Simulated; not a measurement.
# AlGa5N6: balancing the decomposition

All numbers below come from DFT PBE, scalar-relativistic, plane waves, PAW. All cells share a 420 eV cutoff and Γ-centred k meshes spaced at most about 0.3 Å⁻¹ (2π included). No spin polarisation.

Energies over the elements count from the elements' standard structures at the same level (N₂ as a molecule), with no fitted energy shifts.

These are static total energies at zero pressure.

A trial structure of AlGa5N6 (reached from: Al and Ga ordered on rock salt sites; relaxed: space group P4/mmm (No. 123), a = 2.995 Å, c = 12.725 Å) has a formation energy of -0.155 eV/atom. At its composition the lowest mixture among the elements and 8 reference phases computed alike (others may be missing) consists of these:

```
       phase             source  ΔE_f (eV/atom)
AlN (P6_3mc)                COD          -1.368
GaN (P6_3mc)  Materials Project          -0.443
```

Question: Write the balanced decomposition and find its energy per atom, per formula unit and per mole of formula units.

Answer: Balancing Al, Ga and N gives AlGa5N6 → AlN + 5 GaN. The left side holds 12 atoms, and the products take 2/12 (AlN) and 10/12 (GaN) of them. The mixture therefore lies at 2/12 × (-1.368) + 10/12 × (-0.443) = -0.597 eV/atom. The reaction energy is -0.597 − (-0.155) = -0.442 eV/atom. Times 12 atoms that is -5.304 eV per AlGa5N6, and times 96.485 it is -512 kJ per mole of AlGa5N6. Decomposition is downhill, so the trial structure is unstable against this mixture.
